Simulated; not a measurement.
Property card for two-dimensional Fe2OTe2

Fe$_{2}$OTe$_{2}$:
```xyz
5
Lattice="3.8651 0.0000 0.0000 0.0000 3.8651 0.0000 0.0000 0.0000 34.0000" Properties=species:S:1:pos:R:3 pbc="T T F"
O      0.0000     0.0000    17.0000
Fe     1.9326     0.0000    17.0000
Fe     0.0000     1.9326    17.0000
Te     1.9326     1.9326    18.9020
Te     1.9326     1.9326    15.0980
```
The run is spin-polarised; directions of the spins, atom by atom: 0 ↑ ↑ 0 0.
Free-standing layer in the xy plane with vacuum along z and no interaction between images.

Method: the unnamed program at the PBE level (PAW). Lattice and atoms are relaxed at this level; other levels are named.

### Structure

```
Item                                        Result
-------------------------------------  -----------
In-plane lattice                       a = 3.865 Å
Distance between the outermost nuclei       3.80 Å
```

### Electronic structure

```
Property                 Value
--------------------  --------
Electronic character  metallic
Work function          4.62 eV
```

### Magnetism

```
Quantity                   Value
--------------  ----------------
Magnetic order     ferromagnetic
Net moment      1.03 μB per atom
```

Space group P4/mmm (V2Se2O-type). The layer was typed in or built on a layer type; whether it exists free-standing was not checked. The cell was relaxed with PBE under the symmetry of its start; its stability against distortions is not shown here. Magnetic state: ferromagnetic, chosen from 5 collinear starts compared on coarse meshes (ties went to the first, and starts can fall back to one state), not a proven ground state. No Hubbard U is applied. The compound may be a true metal, but semilocal functionals without U, or a wrong spin order, can also close a gap. Spin–orbit coupling is left out wherever it is not named.

Potentials: the later of the program's two PAW sets.
